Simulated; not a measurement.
Input:

Input:
```yaml
crystal:
  lattice:
    - [0.0, 2.475, 2.475]
    - [2.475, 0.0, 2.475]
    - [2.475, 2.475, 0.0]
  atoms:
    - { symbol: Pb, position: [0.0, 0.0, 0.0] }
kpoints:
  mp_grid: { grid: [11, 11, 11] }
basis: { xc_grid: 2 }
hamiltonian:
  xc: lda
  pseudopotentials: { kind: paw }
scf:
  occupations: { method: gaussian, width: 0.1 }
relax:
  f_tol: 0.02
  max_steps: 150
  cell: {}
output: { eigenvalues: true }
```

Output (shortened):

```
Pseudopotential: Pb, paw, valence charge 14
Functional definition: SPW92
Crystal: 1 atoms, lattice volume = 30.322 Å³
Basis set: ecut = 420 eV, 609 PW (Γ), exchange–correlation on 48×48×48 points (8 copies of the dense FFT grid, shifted against one another)
Bands: 11, of which v1, the nominal top of the filled ones, is band 7 counted from 1 (6 counted from 0)
Symmetry: 48 space group operations
Space group: Fm-3m (ITA 225), of the structure as read, at distance tolerance 3.1e-5 Å
k-points: 56 of 1331
SCF iter   1: F=—  HF=-11602.352981 eV  |F-HF|=—  |Δ(HF+E_count)|=         —  Δρ=4.71e-3  dr2=3.75e-3  ethr=1.77e-3  ⟨swp⟩=5.6  Hψ=4060  notcnv=0
preconditioner: auto → none
SCF iter   2: F=—  HF=-11602.351623 eV  |F-HF|=—  |Δ(HF+E_count)|=   1.36e-3  Δρ=2.62e-3  dr2=1.20e-3  ethr=2.68e-5  ⟨swp⟩=1.0  Hψ=1066  notcnv=0
SCF iter   3: F=—  HF=-11602.351250 eV  |F-HF|=—  |Δ(HF+E_count)|=   3.73e-4  Δρ=6.04e-4  dr2=9.77e-5  ethr=8.55e-6  ⟨swp⟩=2.0  Hψ=938  notcnv=0
SCF iter   4: F=—  HF=-11602.351211 eV  |F-HF|=—  |Δ(HF+E_count)|=   3.91e-5  Δρ=1.10e-4  dr2=4.03e-6  ethr=6.98e-7  ⟨swp⟩=2.0  Hψ=982  notcnv=0
SCF iter   5: F=—  HF=-11602.351210 eV  |F-HF|=—  |Δ(HF+E_count)|=   1.33e-6  Δρ=5.53e-5  dr2=9.83e-7  ethr=2.88e-8  ⟨swp⟩=2.1  Hψ=974  notcnv=0
SCF iter   6: F=-11602.351209 eV  HF=-11602.351209 eV  |F-HF|=2.18e-8  |Δ(HF+E_count)|=   5.15e-7  Δρ=8.07e-6  dr2=1.96e-8  ethr=7.14e-10  ⟨swp⟩=5.2  Hψ=3285  notcnv=0
SCF 1 converged in 6 iterations: F = -11602.351209 eV  dr2 = 1.96e-8
relax step   1: F+E_penalty+E_count = -11602.35120946 eV  Δ(F+E_penalty+E_count) = +0.000e0 eV  max|allowed force component| = 0.000e0 eV/Å  Δτ_max = 0.0000 Å  P = -2.191 GPa  Ω = 30.322 Å³  (6 SCF iters, dr2 threshold 1.00e-7 eV, accepted)
Crystal: 1 atoms, lattice volume = 28.833 Å³
Basis set: ecut = 420 eV, 537 PW (Γ), exchange–correlation on 48×48×48 points (8 copies of the dense FFT grid, shifted against one another)
iter 1 solved again at ethr=1.29e-6 eV; its pass at ethr=3.10e-3 eV (dr2=1.81e-4 eV) is discarded
SCF iter   1: F=—  HF=-11602.361052 eV  |F-HF|=—  |Δ(HF+E_count)|=         —  Δρ=8.71e-4  dr2=2.19e-4  ethr=1.29e-6  ⟨swp⟩=2.4  Hψ=5919  notcnv=0
preconditioner: auto → none
SCF iter   2: F=—  HF=-11602.360974 eV  |F-HF|=—  |Δ(HF+E_count)|=   7.79e-5  Δρ=2.97e-4  dr2=1.13e-5  ethr=1.29e-6  ⟨swp⟩=2.0  Hψ=1001  notcnv=0
SCF iter   3: F=—  HF=-11602.360979 eV  |F-HF|=—  |Δ(HF+E_count)|=   5.08e-6  Δρ=1.43e-4  dr2=2.46e-6  ethr=8.08e-8  ⟨swp⟩=1.0  Hψ=616  notcnv=0
SCF iter   4: F=-11602.360981 eV  HF=-11602.360981 eV  |F-HF|=2.72e-8  |Δ(HF+E_count)|=   1.89e-6  Δρ=1.98e-5  dr2=4.55e-8  ethr=7.14e-10  ⟨swp⟩=5.0  Hψ=3357  notcnv=0
SCF 2 converged in 4 iterations: F = -11602.360981 eV  dr2 = 4.55e-8
relax step   2: F+E_penalty+E_count = -11602.36098082 eV  Δ(F+E_penalty+E_count) = -9.771e-3 eV  max|allowed force component| = 0.000e0 eV/Å  Δτ_max = 0.0000 Å  P = +0.231 GPa  Ω = 28.833 Å³  energy of the carried Pulay correction = +1.873e-4 eV  (4 SCF …
Crystal: 1 atoms, lattice volume = 28.968 Å³
iter 1 solved again at ethr=2.64e-9 eV; its pass at ethr=3.10e-3 eV (dr2=3.69e-7 eV) is discarded
SCF iter   1: F=—  HF=-11602.361054 eV  |F-HF|=—  |Δ(HF+E_count)|=         —  Δρ=8.31e-5  dr2=2.22e-6  ethr=2.64e-9  ⟨swp⟩=3.7  Hψ=5695  notcnv=0
preconditioner: auto → none
SCF iter   2: F=-11602.361053 eV  HF=-11602.361053 eV  |F-HF|=2.90e-8  |Δ(HF+E_count)|=   9.56e-7  Δρ=2.28e-5  dr2=7.10e-8  ethr=3.78e-10  ⟨swp⟩=4.7  Hψ=3554  notcnv=0
SCF 3 converged in 2 iterations: F = -11602.361053 eV  dr2 = 7.10e-8
relax step   3: F+E_penalty+E_count = -11602.36105342 eV  Δ(F+E_penalty+E_count) = -7.260e-5 eV  max|allowed force component| = 0.000e0 eV/Å  Δτ_max = 0.0000 Å  P = -0.016 GPa  Ω = 28.968 Å³  energy of the carried Pulay correction = +1.696e-4 eV  (2 SCF …
Crystal: 1 atoms, lattice volume = 28.968 Å³
iter 1 solved again at ethr=2.01e-7 eV; its pass at ethr=3.10e-3 eV (dr2=2.82e-5 eV) is discarded
SCF iter   1: F=—  HF=-11602.360896 eV  |F-HF|=—  |Δ(HF+E_count)|=         —  Δρ=5.13e-5  dr2=1.67e-7  ethr=2.01e-7  ⟨swp⟩=3.5  Hψ=5927  notcnv=0
preconditioner: auto → none
SCF iter   2: F=—  HF=-11602.360897 eV  |F-HF|=—  |Δ(HF+E_count)|=   9.01e-7  Δρ=2.39e-5  dr2=2.73e-8  ethr=1.19e-9  ⟨swp⟩=2.0  Hψ=956  notcnv=0
SCF iter   3: F=—  HF=-11602.360897 eV  |F-HF|=—  |Δ(HF+E_count)|=   2.47e-8  Δρ=5.98e-6  dr2=1.59e-9  ethr=1.95e-10  ⟨swp⟩=1.0  Hψ=617  notcnv=0
SCF iter   4: F=—  HF=-11602.360897 eV  |F-HF|=—  |Δ(HF+E_count)|=   2.02e-9  Δρ=4.37e-7  dr2=2.09e-11  ethr=1.14e-11  ⟨swp⟩=2.9  Hψ=1024  notcnv=0
SCF iter   5: F=-11602.360897 eV  HF=-11602.360897 eV  |F-HF|=3.64e-12  |Δ(HF+E_count)|=  1.27e-11  Δρ=2.18e-8  dr2=1.97e-13  ethr=1.00e-12  ⟨swp⟩=6.3  Hψ=2886  notcnv=0
SCF 4 converged in 5 iterations: F = -11602.360897 eV  dr2 = 1.97e-13
relax step   4: F+E_penalty+E_count = -11602.36089724 eV  Δ(F+E_penalty+E_count) = +1.562e-4 eV  max|allowed force component| = 0.000e0 eV/Å  Δτ_max = 0.0000 Å  P = -0.019 GPa  Ω = 28.968 Å³  stress off target by 1.93e-2 GPa  SCF on the basis re-selected at …
basis re-selected at this cell: Δ(F+E_penalty+E_count) = +1.562e-4 eV, ΔP = -0.003 GPa vs the last step
SCF converged after 5 iterations
Stability not checked: this state was not tested for a lower state beside it, because too few of the mixer's solves of this state at the end of the SCF gave a …
Free energy (F): -11602.360897 eV
Harris-Foulkes:  -11602.360897 eV  (|F-HF|=3.64e-12)
Internal energy: -11602.358756 eV  (E = F + TS)
E sigma→0 (E₀):  -11602.359826 eV
Entropy (-TS):   -0.002142 eV (-2.142 meV/atom)
Fermi energy:    11.405625 eV
--- Per-component energies (eV) ---
  E_band       = -31.921416
  E_kinetic    = 290.328490
  E_local      = -988.812176  (includes V_loc(G=0)·N_el)
  E_nonlocal   = 353.643021
  E_hartree    = 391.859298
  E_xc         = -219.671633
  E_vxc        = -134.209225  (∫ρ·V_xc dr)
  E_paw        = -10102.508484  (= ΣΔE_a)
  E_vpaw       = -336.590180  (= ΣTr[D̂ρ^β])
  E_aug_tail   = 0.000042  (compensation charges beyond the density's cutoff)
  E_ewald      = -1327.119601
  E_core_change = -0.077714  (= ΣΔE_core)
  E_smearing   = -0.002142  (= −TS)
  E_closure    =  0.000000  (closes the sum)
  Σ components = -11602.360897   (vs F -11602.360897, Δ=0.00e0)
  [band-id]    e_kinetic+e_local+e_nonlocal+2·e_hartree+e_vxc+e_vpaw+e_augmentation_tail = -31.921431   (vs E_band -31.921416, Δ=-1.56e-5)
--- Forces (eV/Å), atoms counted from 1 ---
  atom   1  Pb     0.00000000     0.00000000     0.00000000
  max |Σ_I F_I| component: 0.0 eV/Å
--- Stress (GPa, compression-positive) ---
       -0.019278       0.000000       0.000000
        0.000000      -0.019278       0.000000
        0.000000       0.000000      -0.019278
  P = ⅓ Tr σ = -0.0193 GPa (-0.193 kbar)
--- Band table (eV; the first three rows and the last of 56) ---
  k-point 0: bands = ["-5.7257", "-5.7257", "-5.7257", "-5.5618", "-5.5618", "-0.8225", "18.9856", "18.9856", "18.9856", "21.1551", "23.2757"]
  k-point 1: bands = ["-5.7265", "-5.7123", "-5.7123", "-5.5625", "-5.5625", "-0.6560", "17.1883", "18.7845", "18.7845", "20.8978", "23.9220"]
  k-point 2: bands = ["-5.7311", "-5.6884", "-5.6884", "-5.5520", "-5.5520", "-0.1552", "14.2506", "18.3100", "18.3100", "20.6431", "23.9516"]
  k-point 55: bands = ["-5.7354", "-5.6733", "-5.6193", "-5.5085", "-5.3766", "4.5668", "9.5661", "9.8840", "12.0804", "21.5071", "23.8340"]
--- Relaxed structure (3 steps of the walk, 3 accepted, 1 SCFs on fresh bases) ---
  F+E_penalty+E_count = -11602.36089724 eV   max|allowed force component| = 0.000e0 eV/Å   (the final SCF, on the basis selected at the relaxed cell)
  cell:  # Å, volume = 28.9683 Å³
    - [0.0, 2.4376092639328806, 2.4376092639328806]
    - [2.4376092639328806, 0.0, 2.4376092639328806]
    - [2.4376092639328806, 2.4376092639328806, 0.0]
  atoms:
    - { symbol: Pb, position: [0.0, 0.0, 0.0] }
```

Cost: around 9 core-seconds (rough) on shared cores.

The cell was relaxed with LDA under the symmetry of its start. Spin–orbit coupling is left out wherever it is not named.

Potentials: the later of the program's two PAW sets.

The program is a plane-wave DFT code.
